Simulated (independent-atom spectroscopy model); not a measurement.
## X-ray reflectivity of C / Co / Ni / Cr / SiO₂

Simulated: specular X-ray reflectivity by Parratt recursion with Névot-Croce roughness and Henke factors; no beam divergence or background; θ is the grazing angle of incidence, not 2θ. Photon energy 6930.3 eV; layers from the top.

```
layer  density (g/cm³)  thickness (nm)  roughness of its top (nm)
    C             2.01            1.68                       0.56
   Co             7.67            40.7                       0.56
   Ni             7.76            30.2                       0.62
   Cr              6.7            2.76                       0.72
 SiO₂              2.2       substrate                       0.48
```

(θ (°), log₁₀ R): (0.070, 0.00), (0.090, 0.00), (0.110, 0.00), (0.130, -0.01), (0.150, -0.01), (0.170, -0.01), (0.190, -0.01), (0.210, -0.01), (0.230, -0.01), (0.250, -0.01), (0.270, -0.01), (0.290, -0.02), (0.310, -0.02), (0.330, -0.02), (0.350, -0.03), (0.370, -0.03), (0.390, -0.04), (0.410, -0.06), (0.430, -0.18), (0.450, -0.37), (0.470, -0.69), (0.490, -0.94), (0.510, -1.02), (0.530, -1.16), (0.550, -1.41), (0.570, -1.32), (0.590, -1.33), (0.610, -2.20), (0.630, -1.43), (0.650, -2.19), (0.670, -1.75), (0.690, -1.76), (0.710, -3.03), (0.730, -1.85), (0.750, -2.09), (0.770, -2.74), (0.790, -2.07), (0.810, -2.53), (0.830, -2.81), (0.850, -2.20), (0.870, -2.63), (0.890, -3.09), (0.910, -2.50), (0.930, -2.98), (0.950, -3.19), (0.970, -2.59), (0.990, -2.93), (1.010, -3.76), (1.030, -2.91), (1.050, -3.18), (1.070, -3.85), (1.090, -3.00), (1.110, -3.14), (1.130, -4.61), (1.150, -3.36), (1.170, -3.32), (1.190, -4.40), (1.210, -3.52), (1.230, -3.34), (1.250, -4.15)

The reflectivity stays below one half from 0.45° on. Away from its ends the grid shows 12 minima deeper than 0.02 in log₁₀ R, and log₁₀ R is -4.1 at 1.25°. Above the critical angle this step would barely resolve the fastest fringes.
